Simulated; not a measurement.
PaMn (CsCl-type structure)

Level of theory: DFT, PBE with spin–orbit coupling, two-component spinors; plane waves to 420 eV with PAW datasets, 10×10×10 k-mesh, Gaussian smearing of 0.05 eV. The datasets are the program's generated set soft_2.

```
CELL_PARAMETERS angstrom
3.32396 0.00000 0.00000
0.00000 3.32396 0.00000
0.00000 0.00000 3.32396
ATOMIC_POSITIONS crystal
Pa 0.00000 0.00000 0.00000
Mn 0.50000 0.50000 0.50000
```

The structure was built from a prototype; whether the compound forms in it isn't claimed.

Starting moments (μB, in the order of the atoms): -2.0, 3.5. Spin axis [001].

The run ends ferromagnetic, with site spin moments Mn 0.13 μB.

The pressure at this geometry is -0.1 GPa.

Q: Which orbitals carry the states at the Fermi level, and how many states are there?

A: Within 0.1 eV of it: Mn 3d 43 %, Pa 5f 40 %, Pa 6d 14 % (shares among the projected shells; no valence p shell of Mn is among them; no valence p shell of Pa is among them). The density of states at the Fermi level is about 3.2 states/eV per cell, averaged over 0.3 eV.

Density of states (tetrahedra, averaged over 0.5 eV; states/eV per cell of 2 atoms; energy in eV from the Fermi level; projections on Löwdin-orthogonalised atomic orbitals, summed over sites):

| E | total | Mn 3d | Pa 5f j=7/2 | Pa 5f j=5/2 | Pa 6d | Pa 7s |
| --- | --- | --- | --- | --- | --- | --- |
| -5.60 | 0.0 | 0.0 | 0.0 | 0.0 | 0.0 | 0.0 |
| -5.10 | 0.1 | 0.0 | 0.0 | 0.0 | 0.0 | 0.1 |
| -4.60 | 0.2 | 0.0 | 0.0 | 0.0 | 0.1 | 0.1 |
| -4.10 | 0.6 | 0.1 | 0.0 | 0.0 | 0.3 | 0.1 |
| -3.60 | 1.4 | 0.2 | 0.0 | 0.0 | 0.7 | 0.2 |
| -3.10 | 2.2 | 0.6 | 0.1 | 0.1 | 1.1 | 0.2 |
| -2.60 | 3.2 | 1.3 | 0.2 | 0.2 | 1.2 | 0.2 |
| -2.10 | 2.4 | 1.1 | 0.1 | 0.1 | 0.8 | 0.1 |
| -1.60 | 3.1 | 1.8 | 0.2 | 0.1 | 0.8 | 0.1 |
| -1.10 | 3.2 | 2.1 | 0.2 | 0.2 | 0.5 | 0.0 |
| -0.60 | 5.4 | 3.5 | 0.5 | 0.6 | 0.5 | 0.0 |
| -0.10 | 3.1 | 1.4 | 0.5 | 0.7 | 0.4 | 0.0 |
| 0.40 | 5.0 | 1.3 | 0.9 | 2.0 | 0.6 | 0.1 |
| 0.90 | 4.0 | 0.9 | 0.8 | 1.8 | 0.4 | 0.1 |
| 1.40 | 7.3 | 1.3 | 2.2 | 2.7 | 1.0 | 0.0 |
| 1.90 | 7.6 | 1.4 | 3.1 | 2.1 | 0.8 | 0.0 |
| 2.40 | 6.3 | 0.8 | 4.0 | 0.6 | 0.7 | 0.0 |

Of the 1.65 f electrons on Pa, 0.85 have j = 5/2 and 0.80 have j = 7/2, a share of 51 % in j = 5/2. Without spin–orbit coupling the share would be 6/14 = 43 %, in the jj limit 100 %, so the shell stands 15 % of the way to jj coupling.

Site moments are of spin, integrated over Gaussian weights of 0.5 Å, which gives about a tenth less on f atoms than spheres do.

Of two timed runs behind this (inputs of 2 atoms), the shorter took 32 s of wall time and the longer 4.4 min, on 2 threads (processor not recorded). For example: PBE single point with spin-orbit coupling, 4.4 min. The program was a development build.
